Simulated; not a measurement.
**MgZrN$_{3}$ (P-3m1) at 2 levels of theory**

One geometry, relaxed with PBE; plane waves with PAW potentials, scalar-relativistic. No spin polarisation. Gaps are the least over mesh and band path; pressure is positive in compression.

```cif
data_structure
_symmetry_space_group_name_H-M 'P-3m1'
_symmetry_Int_Tables_number 164
_cell_length_a 3.3896
_cell_length_b 3.3896
_cell_length_c 18.3359
_cell_angle_alpha 90.000
_cell_angle_beta 90.000
_cell_angle_gamma 120.000
_cell_volume 182.44
loop_
_atom_site_label
_atom_site_type_symbol
_atom_site_symmetry_multiplicity
_atom_site_Wyckoff_symbol
_atom_site_fract_x
_atom_site_fract_y
_atom_site_fract_z
_atom_site_occupancy
Mg1 Mg 2 d 0.33333 0.66667 0.27504 1
Zr1 Zr 2 c 0.00000 0.00000 0.85179 1
N1 N 2 d 0.66667 0.33333 0.88697 1
N2 N 2 d 0.33333 0.66667 0.75779 1
N3 N 2 c 0.00000 0.00000 0.46987 1
```

| level | cutoff (eV) | k mesh | gap (eV) | pressure (GPa) |
| --- | --- | --- | --- | --- |
| PBE | 420 | 12×12×2 | 0.15 | 0.0 |

What comes out on the same cell with r2SCAN?

| level | cutoff (eV) | k mesh | gap (eV) | pressure (GPa) |
| --- | --- | --- | --- | --- |
| r2SCAN | 500 | 12×12×2 | 0.20 | -1.9 |

The cell holds layers, chains or molecules and no dispersion correction was added, so their binding is poorly described.

The structure comes from a proposed guess; another structure or a mixture of phases may lie lower.

Wall times with 10 atoms in the input, where recorded: PBE cell relaxation (2 runs), 39 s to 2.1 min each; PBE single point, 3.7 min; r2SCAN single point, 4.7 min. They ran on one thread of Intel Xeon Platinum 8259CL (Skylake/Cascade Lake). The times give a sense of scale, and aren't a controlled comparison. The hosts were shared, and the program was a development build.
